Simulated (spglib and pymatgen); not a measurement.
WSe$_{2}$ in P-6m2

Space group P-6m2 (No. 187); a = b = 3.3181 Å, c = 29.7395 Å, α = β = 90.00°, γ = 120.00°

```
atom  site  symmetry       x       y       z
----  ----  --------  ------  ------  ------
W       1e      -6m2  0.6667  0.3333  0.0000
W       2h       3m.  0.3333  0.6667  0.2296
Se      2h       3m.  0.3333  0.6667  0.0559
Se      2i       3m.  0.6667  0.3333  0.1736
Se      2i       3m.  0.6667  0.3333  0.2854
```

**Question.** What layers does a cut along (110) meet, and what is the surface unit cell?

**Answer.** Surface mesh 5.747 Å × 29.739 Å, angle 90.0°, area 170.92 Å². The stacking repeats (up to a lateral shift) every 1.659 Å. Layers (atoms within 0.1 Å grouped), per mesh:

```tsv
layer	height (Å)	atoms	gap to next (Å)
1	0.00	Se6 W3	1.66
```

Coordinates from mp-1025572 of the Materials Project (computed, not measured). Worked out with spglib and pymatgen to 0.01 Å.
